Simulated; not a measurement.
NbB2 (MoSi2 or CaC2 type), relaxed with PBEsol (plane waves, PAW): a = 3.232 Å, b = 3.232 Å, c = 6.110 Å, α = 90.00°, β = 90.00°, γ = 90.00°.

| Item | Result |
|---|---|
| ΔH_f (eV/atom) | 0.19 |
| B₀ by P(V) fit (GPa) | 214 |

Q: The same phase is relaxed and computed with PBE in the same code. What are the cell and these values now?

A: a = 3.2644 Å, b = 3.2644 Å, c = 6.1386 Å, α = 90.00°, β = 90.00°, γ = 90.00°.

ΔH_f (eV/atom): 0.20
B₀ by P(V) fit (GPa): 200

Constructed cells (a structure type filled with these elements, in neither database checked): NbB2, MoSi2 or CaC2 type. All cells were relaxed under the symmetry of their starts (and spin orders); stability against distortions was not tested throughout. Rows with no word on spin ran without spin polarisation. Spin–orbit coupling is left out wherever it is not named.

Potentials: the earlier of the program's two PAW sets. The files were generated under PBE; for other functionals the program regenerates the frozen cores, and for LDA and PBEsol the local potential too.

The program is a plane-wave DFT code.

Formation energies count from the lowest solids of the elements computed at the same level, not from gases.
